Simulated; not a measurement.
One crystal and one scan (energy against volume) at two levels, r2SCAN+rVV10 (plane waves to 500 eV, PAW, scalar-relativistic) and PBE-D3(BJ) (plane waves to 420 eV, PAW, scalar-relativistic), each from its own relaxed cell and on its own mesh. The cell shown is that of r2SCAN+rVV10.

SnS$_{2}$ (CdI2 type)

```
CELL_PARAMETERS angstrom
      3.66128     0.00000     0.00000
     -1.83064     3.17076     0.00000
      0.00000     0.00000     5.96463
ATOMIC_POSITIONS crystal
  Sn 0.00000 0.00000 0.00000
  S  0.33333 0.66667 0.24553
  S  0.66667 0.33333 0.75447
```

The volume is varied about the relaxed value V₀ at fixed cell shape. The atoms relax within the cell's symmetry.

E stands for the smeared free energy. SnS2 was relaxed with its symmetry unable to fall. The PAW data are the program's earlier set. With the shape held, the modulus is that of even scaling; a crystal free to change shape is softer. Percentages come from the unrounded values. Both scans cover V/V₀ from 0.940 to 1.060.

Results of r2SCAN+rVV10:

```
Quantity                                                                     Value
---------------------------------------------------------------------------  -----
Lattice constant a (Å)                                                       3.661
Lattice constant c (Å)                                                       5.965
Relaxed volume (Å³/atom)                                                     23.08
Band gap of the relaxed cell, no spin-orbit coupling (eV)                     1.76
Pressure at the smallest volume (GPa)                                         3.30
Energy cost of the largest compression (meV/atom)                             13.5
Energy cost of the largest expansion (meV/atom)                               10.7
Bulk modulus at fixed cell shape B₀ (third-order Birch-Murnaghan fit) (GPa)   46.2
```

Problem. Estimate the PBE-D3(BJ) values.

Solution. 
```tsv
quantity	PBE-D3(BJ)	r2SCAN+rVV10 − PBE-D3(BJ)
Lattice constant a (Å)	3.669	-0.008 (-0.2 %)
Lattice constant c (Å)	5.808	+0.157 (+2.7 %)
Relaxed volume (Å³/atom)	22.57	+0.51 (+2.2 %)
Band gap of the relaxed cell, no spin-orbit coupling (eV)	1.27	+0.49 (+38 %)
Pressure at the smallest volume (GPa)	3.18	+0.12 (+3.7 %)
Energy cost of the largest compression (meV/atom)	12.7	+0.8 (+6 %)
Energy cost of the largest expansion (meV/atom)	10.1	+0.6 (+6 %)
Bulk modulus at fixed cell shape B₀ (third-order Birch-Murnaghan fit) (GPa)	44.5	+1.7 (+4.0 %)
```

r2SCAN+rVV10 gives the higher value for: lattice constant c; relaxed volume; band gap of the relaxed cell, no spin-orbit coupling; pressure at the smallest volume; energy cost of the largest compression; energy cost of the largest expansion; bulk modulus at fixed cell shape B₀. r2SCAN+rVV10 gives the lower value for: lattice constant a.

(A scan under strain: stresses follow from slopes of the energy per volume, elastic moduli from its curvatures.)
